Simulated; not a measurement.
## Data sheet: Te₂W (DFT)

Te2W:
```xyz
3
Lattice="1.7595 1.0158 7.3399 -1.7595 1.0158 7.3399 0.0000 -2.0317 7.3399" Properties=species:S:1:pos:R:3 pbc="T T T"
W      0.0000     0.0000     0.0000
Te     0.0000     0.0000     5.4808
Te     0.0000     0.0000    16.5390
```

Space group R-3m (No. 166); conventional cell a = b = 3.519 Å, c = 22.020 Å, α = β = 90.00°, γ = 120.00°.

Method: PBE (plane waves, PAW). Geometry: relaxed at this level of theory. Other levels are named where they apply.

**Cell and energy**

```yaml
volume_per_atom: 26.24 Å³
density: 9.26 g/cm³
Formation energy from the elements (no fitted shifts): 0.11 eV/atom
```

**Electronic structure**

```yaml
electronic_character: metallic (no gap)
Density of states at the Fermi level: 0.23 states/eV per atom (mean over ±0.08 eV)
```

A made-up cell: these elements were put on the sites of a structure type; neither database checked (COD, Materials Project) lists it. COD files the formula under space group No. 31, so this cell is another polymorph or a model. Whether it is the stable phase at ambient conditions was not checked. Symmetry was held in the PBE relaxation; its stability against distortions is not shown here. No spin polarisation was allowed. A crystal of weakly bound layers computed without a dispersion correction: the cell and the soft elastic constants depend strongly on that. The references are the lowest solids computed at this level, not always the standard phases. Spin–orbit coupling is left out wherever it is not named.

Potentials: the later of the program's two PAW sets.
